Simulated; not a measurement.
Candidates compared on computed values. At a bond pad, solder joint or contact a metal film reacts with Al. The energy released drives the reaction, and the change of volume leaves voids or stress.

The reference row is NiAl. A metal film 100 nm thick converts fully to the phase named, taking solid Al as needed.

Where the numbers come from: volume per atom: r²SCAN, relaxed cell; metal volume, Al volume: r²SCAN, the element in its room-temperature structure; ΔH_f: r²SCAN, 0 K, against the elements in the same set-up, no fitted corrections.

Runs started from generated or typed cells of the structure named: RuAl; NiAl; CoAl; TiAl. CuAl2 (Fm-3m, cF12) is a hypothetical fluorite-type cell; the known CuAl2 is tetragonal (I4/mcm), and its volume change can differ. Magnetic states: CoAl ferromagnetic, as set for this run. Magnetic at some levels of our runs and not at others: CoAl. Functionals of the SCAN family are commonly reported to give itinerant 3d magnets too large moments and volumes. Run without spin polarisation: NiAl. Spin–orbit coupling is left out unless named. ΔH_f counts from the lowest computed solid of each element: Al (Fm-3m), Co (double hcp, P6_3/mmc, ferromagnetic), Cu (Fm-3m), Ni (Fm-3m, ferromagnetic), Ru (P6_3/mmc), Ti (ω phase, P6/mmm). For Co and Ti the usual hcp cell comes out slightly higher in energy at this level.

```tsv
crystal	Al atoms per metal atom	V (Å³/atom)	V of the metal (Å³/atom)	V of Al (Å³/atom)	ΔH_f (eV/atom)
RuAl (CsCl type)	1.000	13.27	13.50	15.90	−0.713
NiAl (CsCl type), reference	1.000	11.74	10.52	15.90	−0.677
CoAl (CsCl type)	1.000	11.26	10.61	15.90	−0.537
TiAl (P4/mmm)	1.000	16.05	17.31	15.90	−0.445
CuAl2 (Fm-3m, cF12)	2.000	15.71	11.44	15.90	−0.212
```

Working rules: product = film × (1 + y) × V/V(metal); Al consumed = film × y × V(Al)/V(metal); volume change = (1 + y)V/(V(metal) + yV(Al)) − 1; energy per metal atom = ΔH_f × (1 + y).

Task: From the table, find product thickness, Al consumed, volume change and energy per metal atom for CoAl.

Result: 
1. product thickness: 100 × (1 + 1.000) × 11.26/10.61 = 212 nm
2. Al consumed: 100 × 1.000 × 15.90/10.61 = 150 nm
3. volume change: 100 × ((1 + 1.000) × 11.26/(10.61 + 1.000 × 15.90) − 1) = −15.1 %
4. energy per metal atom: −0.537 × (1 + 1.000) = −1.07 eV

Task: Rank all rows by volume change, least shrinkage first.

Result: The same steps for every row:

```tsv
crystal	product thickness (nm)	Al consumed (nm)	volume change (%)	energy per metal atom (eV)
RuAl (CsCl type)	197	118	−9.7	−1.43
NiAl (CsCl type), reference	223	151	−11.1	−1.35
CoAl (CsCl type)	212	150	−15.1	−1.07
TiAl (P4/mmm)	185	91.9	−3.3	−0.89
CuAl2 (Fm-3m, cF12)	412	278	9.0	−0.64
```

By volume change (least shrinkage first): CuAl2 (Fm-3m, cF12) (9.0 ± 1.2), TiAl (−3.3 ± 1.1), RuAl (−9.7 ± 1.0) ≈ NiAl (−11.1 ± 1.0), CoAl (−15.1 ± 0.96). The ± follows from allowances picked for this note (volume per atom 1 %, metal volume 1 %, 0.3 % on the figure itself), carried to first order and added in quadrature; ≈ joins neighbours closer than their two ± added in quadrature. At the edge of that rule, so that a last digit could turn the call: NiAl and RuAl.

With Al in excess the reaction goes on to the richest stable phase, which need not be among the rows; which phase grows first, and how fast, is kinetic. Phases over 50 meV/atom above the lowest one at hand were not drawn (by r²SCAN where it compared them, else by the largest value; a layered or molecular lowest phase counts only with a dispersion term); other phases could lie lower still. Rows were sampled with a lean to familiar crystals, related or not, whatever their agreement with measurement; tables with many equal figures were not kept. Limits of the draw: ΔH_f under −0.02 eV/atom; for ΔH_f, runs without a dispersion term and no Mn. As a rule kept out of such tables: 4f compounds, open-shell compounds run without a Hubbard term, cells found unstable in the tests at hand, cells close to a higher symmetry, and runs set to a pressure or over 12 % in volume from the crystal's fullest run.
